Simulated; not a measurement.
Sr:
Space group Im-3m (No. 229); a = 4.810 Å, b = 4.810 Å, c = 4.810 Å, α = 90.00°, β = 90.00°, γ = 90.00°

```
atom  site  symmetry       x       y       z
----  ----  --------  ------  ------  ------
Sr      2a      m-3m  0.0000  0.0000  0.0000
```
(The calculation used a cell of 1 atom; values per cell refer to that cell.)

A property workflow with the unnamed program at the r²SCAN level (PAW), all on one shared machine, so costs are rough. They are CPU times relative to one bare SCF run on the 12×12×12 mesh, and much of their spread comes from the meshes listed.

| step | k-mesh, cutoff | relative cost |
|---|---|---|
| first relaxation (coarse mesh; the start already met its loose tolerances) | 10×10×10, 500 eV | ? |
| final relaxation | 12×12×12, 500 eV | 5 |
| SCF, bands and DOS | 12×12×12, 500 eV | ? |
| SCF and bands with spin–orbit coupling | 9×9×9, 500 eV | 7 |
| elastic tensor (finite strains) | 25×25×25, 500 eV | ? |
| Bader charges | 12×12×12, 500 eV | 3 |
| six volumes for the equation of state | 12×12×12, 500 eV | 6 |

Task: Estimate the withheld costs.

Result: 
- elastic tensor (finite strains), relative cost: 90
- first relaxation (coarse mesh), relative cost: 2
- SCF, bands and DOS, relative cost: 4

The first relaxation (coarser mesh, looser tolerances, same smearing) left its starting cell unchanged, -0.36 % from the final volume.

This is a known high-temperature phase of the composition, computed here at zero pressure and temperature. The cell was relaxed with r²SCAN under the symmetry of its start; whether a distortion lowers the energy is not shown. As this level gives no gap, shear constants depend on the k-mesh and smearing (Fermi–Dirac, 0.1 eV here). Scalar-relativistic: spin–orbit coupling is off unless named, which matters more the heavier the elements.

Potentials: the later of the program's two PAW sets.
